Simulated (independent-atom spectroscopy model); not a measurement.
Simulated ion backscattering from a thin film (Rutherford cross sections with L'Ecuyer screening, mean atomic weights, no energy loss or resonances); ideal resolution, and atoms about as light as the ion give no peak. Conditions: 3 MeV ⁷Li ions, scattering angle 170°.

**Question.** Which composition gives this spectrum?

```
energy (keV)  relative intensity
         337                 1.1
        2182                27.8
        2566               100.0
```

In this model the signal per atom, relative to the largest, is 0.00544 for the peak at 337, 0.278 for the peak at 2182, 1.00 for the peak at 2566.

A. Sr₂Hf₃N₂
B. Sr₅Hf₂N₆
C. SrHfN₂
D. Sr₂Hf₃N₄

**Answer.** C. Assignments: 337 N, 2182 Sr, 2566 Hf. Intensity over signal per atom gives N 1.1/0.00544 ≈ 200, Sr 27.8/0.278 ≈ 100, Hf 100.0/1.00 ≈ 100, in the ratio 2 : 1 : 1.
